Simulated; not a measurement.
A 6-atom cell of YBiO2F2 (P-4m2) from a materials database, relaxed with r2SCAN, was run under altered settings. All numbers are computed, without spin polarisation but where a row says otherwise.

```xyz
6
Lattice="3.8851 0.0000 0.0000 0.0000 3.8851 0.0000 0.0000 0.0000 5.5832" Properties=species:S:1:pos:R:3 pbc="T T T"
Y     0.0000    0.0000    0.0000
Bi    1.9425    1.9425    2.7916
O     0.0000    1.9425    4.1515
O     1.9425    0.0000    1.4317
F     0.0000    1.9425    1.2024
F     1.9425    0.0000    4.3808
```

The base run's other keys:
```yaml
kpoints:
  mp_grid: { grid: [4, 4, 2] }
hamiltonian:
  xc: hse06
scf:
  occupations: { method: fixed }
  n_extra_bands: 5
```

It takes 15 iterations with 1675 plane waves at 420 eV and 12 k points, and leaves a mean stress of -0.41 GPa. The gap over this mesh is 3.235 eV. It ran on 4 threads of Arm Neoverse N1, on a shared host.

Outcomes, with energy and stress as changes against the base:
```
                                 setting    outcome  ΔF (meV/atom)  Δ mean stress (GPa)  gap on the mesh (eV)  iterations  wall time
PBE hybrid, exx coeff 0.1, omega 0.3 1/Å  converged              –                 +2.5                 2.539          14       24 s
   PBE hybrid, exx coeff 1.5, unscreened    refused              –                    –                     –           –     0.04 s
scf.occupations: methfessel_paxton 0.001  converged            0.0                  0.0                 3.235          15       26 s
```
A dash marks a value that wasn't obtained or can't be compared. Stress is positive in compression. The base took 26 s. The base's mesh is coarse for a hybrid, so its own values aren't converged.

- PBE hybrid, exx coeff 0.1, omega 0.3 1/Å. That is 10 % exact exchange, screened with ω = 0.3 1/Å, against HSE06's 25 % screened at 0.208 1/Å. The mean stress moves by +2.5 GPa and the gap on the mesh by -0.696 eV (to 2.539). Totals of different functionals aren't comparable.
- PBE hybrid, exx coeff 1.5, unscreened. It is rejected at once. Error: invalid value for `hamiltonian.xc.exx.coeff`: must be finite and in (0, 1]; got 1.5

Within 1 meV an atom, 0.1 GPa and 0.005 eV of the base stay: scf.occupations: methfessel_paxton 0.001.

Spin-orbit coupling is left out; in compounds of Pb, Bi, Tl or Hg it can lower a gap by up to about 1 eV, split its edges or invert the bands.

The stress of a hybrid is loosely converged in these runs.

The meshes of the hybrids are coarse, so their gaps aren't converged to the digits shown.
